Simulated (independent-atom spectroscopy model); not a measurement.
X-ray reflectivity of V / NiO / BN / InP

Calculated: specular X-ray reflectivity by Parratt recursion with Névot-Croce roughness and Henke factors; no beam divergence or background; θ is the grazing angle of incidence, not 2θ. Photon energy 6930.3 eV; layers from the top.

```tsv
layer	density (g/cm³)	thickness (nm)	roughness of its top (nm)
V	5.77	6.45	0.41
NiO	6.57	7.36	0.86
BN	1.81	11.2	0.53
InP	4.81	substrate	0.86
```

(θ (°), log₁₀ R): (0.100, -0.03), (0.150, -0.04), (0.200, -0.06), (0.250, -0.08), (0.300, -0.15), (0.350, -0.17), (0.400, -0.31), (0.450, -0.77), (0.500, -1.91), (0.550, -2.60), (0.600, -1.87), (0.650, -1.46), (0.700, -1.49), (0.750, -1.90), (0.800, -3.06), (0.850, -2.87), (0.900, -2.51), (0.950, -2.56), (1.000, -2.57), (1.050, -2.57), (1.100, -2.82), (1.150, -3.67), (1.200, -3.94), (1.250, -3.17), (1.300, -3.06), (1.350, -3.18), (1.400, -3.36), (1.450, -3.55), (1.500, -4.01), (1.550, -4.80), (1.600, -3.94), (1.650, -3.60), (1.700, -3.59), (1.750, -3.80), (1.800, -4.15), (1.850, -4.61), (1.900, -5.08), (1.950, -4.72), (2.000, -4.31), (2.050, -4.16), (2.100, -4.23), (2.150, -4.50), (2.200, -4.98), (2.250, -5.38), (2.300, -5.13), (2.350, -4.85), (2.400, -4.71), (2.450, -4.71), (2.500, -4.86), (2.550, -5.22), (2.600, -5.74), (2.650, -5.72), (2.700, -5.39), (2.750, -5.23), (2.800, -5.21), (2.850, -5.32), (2.900, -5.56), (2.950, -5.95), (3.000, -6.18), (3.050, -5.94)

The reflectivity stays below one half from 0.4° on. Away from its ends the grid shows 8 minima deeper than 0.02 in log₁₀ R, and log₁₀ R is -5.9 at 3.05°.
